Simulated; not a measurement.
**InMo2C: computed property card**

InMo₂C:
```
CELL_PARAMETERS angstrom
      3.09075     0.00000     0.00000
     -1.54537     2.67667     0.00000
      0.00000     0.00000    13.87436
ATOMIC_POSITIONS crystal
  In 0.33333 0.66667 0.75000
  In 0.66667 0.33333 0.25000
  Mo 0.33333 0.66667 0.08063
  Mo 0.66667 0.33333 0.58063
  Mo 0.66667 0.33333 0.91937
  Mo 0.33333 0.66667 0.41937
  C  0.00000 0.00000 0.00000
  C  0.00000 0.00000 0.50000
```

Space group P6_3/mmc (No. 194); conventional cell a = b = 3.091 Å, c = 13.874 Å, α = β = 90.00°, γ = 120.00°.

Method: PBEsol (plane waves, PAW). The cell and atoms are relaxed at this level. Other levels are named where they apply.

### Cell and energy

- Volume per atom = 14.35 Å³
- Density = 9.22 g/cm³
- Formation energy from the elements (no fitted shifts) = -0.064 eV/atom

### Electronic structure

Electronic character: metallic (no gap)
Density of states at the Fermi level: 0.63 states/eV per atom (mean over ±0.08 eV)

### Mechanics

- Elastic constants (relaxed ions, GPa) = C11 = 293, C12 = 103, C13 = 141, C33 = 316, C44 = 94.8
- Mechanical stability = stable (all eigenvalues of C positive)
- Hill bulk and shear moduli = 185 and 91.0 GPa
- Young's modulus = 235 GPa
- Poisson's ratio = 0.29
- Debye temperature from the elastic constants = 429 K

The start of the workflow was typed in or built on a structure type; neither database checked (COD, Materials Project) lists it. Whether it is the stable phase at ambient conditions was not checked. The PBEsol relaxation kept the symmetry of its start; whether a distortion lowers the energy is not shown. The run is not spin-polarised. As this level gives no gap, shear constants depend on the k-mesh and smearing (Fermi–Dirac, 0.1 eV here). The references are the lowest solids computed at this level, not always the standard phases. Spin–orbit coupling is left out wherever it is not named.

Potentials: the earlier of the program's two PAW sets. The files were generated under PBE; for other functionals the program regenerates the frozen cores, and for LDA and PBEsol the local potential too.
